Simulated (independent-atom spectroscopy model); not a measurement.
**X-ray reflectivity of Nb / ZrO₂ / GaAs**

Simulated: specular X-ray reflectivity by Parratt recursion with Névot-Croce roughness and Henke factors; no beam divergence or background; θ is the grazing angle of incidence, not 2θ. Photon energy 8047.8 eV; layers from the top.

| layer | density (g/cm³) | thickness (nm) | roughness of its top (nm) |
| --- | --- | --- | --- |
| Nb | 8.05 | 16.2 | 0.87 |
| ZrO₂ | 5.29 | 14.6 | 0.74 |
| GaAs | 5.32 | substrate | 0.29 |

| θ (°) | log₁₀ R |
| --- | --- |
| 0.08 | -0.01 |
| 0.11 | -0.02 |
| 0.14 | -0.02 |
| 0.17 | -0.03 |
| 0.2 | -0.03 |
| 0.23 | -0.04 |
| 0.26 | -0.05 |
| 0.29 | -0.06 |
| 0.32 | -0.09 |
| 0.35 | -0.14 |
| 0.38 | -0.25 |
| 0.41 | -0.48 |
| 0.44 | -0.95 |
| 0.47 | -1.56 |
| 0.5 | -1.50 |
| 0.53 | -1.44 |
| 0.56 | -1.52 |
| 0.59 | -1.70 |
| 0.62 | -1.99 |
| 0.65 | -2.41 |
| 0.68 | -2.66 |
| 0.71 | -2.46 |
| 0.74 | -2.34 |
| 0.77 | -2.37 |
| 0.8 | -2.51 |
| 0.83 | -2.71 |
| 0.86 | -2.97 |
| 0.89 | -3.33 |
| 0.92 | -3.55 |
| 0.95 | -3.35 |
| 0.98 | -3.16 |
| 1.01 | -3.14 |
| 1.04 | -3.26 |
| 1.07 | -3.47 |
| 1.1 | -3.73 |
| 1.13 | -4.01 |
| 1.16 | -4.31 |
| 1.19 | -4.33 |
| 1.22 | -4.07 |
| 1.25 | -3.91 |
| 1.28 | -3.92 |
| 1.31 | -4.08 |
| 1.34 | -4.38 |
| 1.37 | -4.72 |
| 1.4 | -4.98 |
| 1.43 | -5.16 |
| 1.46 | -5.13 |
| 1.49 | -4.87 |
| 1.52 | -4.69 |
| 1.55 | -4.68 |

The reflectivity stays below one half from 0.41° on. Away from its ends the grid shows 5 minima deeper than 0.02 in log₁₀ R, and log₁₀ R is -4.7 at 1.55°.
